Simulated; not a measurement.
hypothetical Rh (diamond)

```xyz
2
Lattice="0.0000 2.7165 2.7165 2.7165 0.0000 2.7165 2.7165 2.7165 0.0000" Properties=species:S:1:pos:R:3 pbc="T T T"
Rh     4.0748     4.0748     4.0748
Rh     2.7165     2.7165     2.7165
```

The slice is a {100} plane (indices of the conventional cell) through the point (0.750, 0.750, 0.750) (fractional), spanned by u = [100] and v = [0 1 -1] in vectors of this cell: u (3.84 Å) and v (3.84 Å, at 90° to u). It covers one period; positions are fractions (u, v).

Method: PBEsol (plane waves to 420 eV, PAW, scalar-relativistic). k mesh 15×15×15. These are valence fields of a PAW run, semicore shells included where kept as valence: close to a nucleus they are smooth pseudo fields. Rh is run without spin polarisation. Rh was placed on the diamond prototype; in this space group it isn't among the measured cells at hand, so it is a hypothetical phase, unless it forms under other conditions; the measured ambient cells at hand have space group No. 225. Rh was relaxed with its symmetry unable to fall.

Question: Predict the map of the electron localisation function (ELF) on the slice.

Answer: 
```
v \ u  0.00  0.12  0.25  0.38  0.50  0.62  0.75  0.88
-----  ----  ----  ----  ----  ----  ----  ----  ----
0.92      x  0.69  0.27  0.27  0.22  0.27  0.27  0.69
0.83   0.63  0.49  0.24  0.24  0.18  0.24  0.24  0.49
0.75   0.30  0.25  0.24  0.20  0.14  0.20  0.24  0.25
0.67   0.27  0.26  0.22  0.14  0.10  0.14  0.22  0.26
0.58   0.27  0.24  0.17  0.10  0.08  0.10  0.17  0.24
0.50   0.24  0.21  0.14  0.09  0.07  0.09  0.14  0.21
0.42   0.27  0.24  0.17  0.10  0.08  0.10  0.17  0.24
0.33   0.27  0.26  0.22  0.14  0.10  0.14  0.22  0.26
0.25   0.30  0.25  0.24  0.20  0.14  0.20  0.24  0.25
0.17   0.63  0.49  0.24  0.24  0.18  0.24  0.24  0.49
0.08      x  0.69  0.27  0.27  0.22  0.27  0.27  0.69
0.00      x     x  0.30  0.28  0.24  0.28  0.30     x
```

Values: electron localisation function (ELF). Points within 0.5 Å of a nucleus are blanked (x), as the pseudised field means little there.
